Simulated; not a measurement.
An input:

Input:
```yaml
crystal:
  lattice:
    - [0.0, 3.259020218, 3.259020218]
    - [3.259020218, 0.0, 3.259020218]
    - [3.259020218, 3.259020218, 0.0]
  atoms:
    - { symbol: Te, position: [0.0, 0.0, 0.0] }
    - { symbol: Pb, position: [0.5, 0.5, 0.5] }
kpoints:
  mp_grid: { grid: [6, 6, 6] }
  band_path:
    path:
      - [[0.0, 0.0, 0.0], [0.5, 0.0, 0.5], [0.625, 0.25, 0.625]]  # Γ-X-U
      - [[0.375, 0.375, 0.75], [0.0, 0.0, 0.0], [0.5, 0.5, 0.5], [0.5, 0.25, 0.75], [0.5, 0.0, 0.5]]  # K-Γ-L-W-X
    npoints: 5
hamiltonian:
  xc: hse06
  pseudopotentials: { kind: paw }
scf:
  n_extra_bands: 8
  occupations: { method: fixed }
checkpoint: { write: static.run }
output:
  forces: true
  stress: true
  eigenvalues: true
  dos:
    e_range: [-15.0, 12.0]
    de: 0.05
    projected: { site_lists: { cell: [Pb, Te] } }
```

Question: How many symmetry operations and irreducible k-points will the run report?

Answer: 48 operations, 16 of 216 k-points.

Question: With a cutoff of 420 eV, how many plane waves at Γ?

Answer: 1363.

It took very roughly 6 core-minutes on shared server cores.

Space group Fm-3m (rock salt). The cell was relaxed with HSE06 under the symmetry of its start. Scalar-relativistic: spin–orbit coupling is off unless named, which matters more the heavier the elements.

Potentials: the later of the program's two PAW sets.

The program is a plane-wave DFT code.
